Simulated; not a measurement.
Polymorphs of Os, each relaxed with DFT-PBEsol with PAW potentials:

A: hcp (Mg type) (P6_3/mmc)
a = 2.7286 Å, b = 2.7286 Å, c = 4.3096 Å, α = 90.00°, β = 90.00°, γ = 120.00°

```json
[
 {"atom": "Os", "site": "2c", "symmetry": "-6m2", "x": "0.3333", "y": "0.6667", "z": "0.2500"}
]
```

B: diamond (Fd-3m)
a = 5.5011 Å, b = 5.5011 Å, c = 5.5011 Å, α = 90.00°, β = 90.00°, γ = 90.00°

```
atom  site  symmetry       x       y       z
----  ----  --------  ------  ------  ------
Os      8b      -43m  0.5000  0.5000  0.5000
```

Question: Put the candidates in order of energy per atom at 0 K, lowest first, for PBEsol.

Answer: A (+0 meV/atom), B (+1502 meV/atom)

Typed or built starts, not in the databases checked: B. Not the usual ambient phase: B. All cells were relaxed under the symmetry of their starts (and spin orders); stability against distortions was not tested throughout. Rows with no word on spin ran without spin polarisation. Scalar-relativistic: spin–orbit coupling is off unless named, which matters more the heavier the elements.

Energies hold the estimated change up to a 700 eV cutoff; steps of a few meV lie near the error of the meshes.

Potentials: the earlier of the program's two PAW sets. The files were generated under PBE; for other functionals the program regenerates the frozen cores, and for LDA and PBEsol the local potential too.
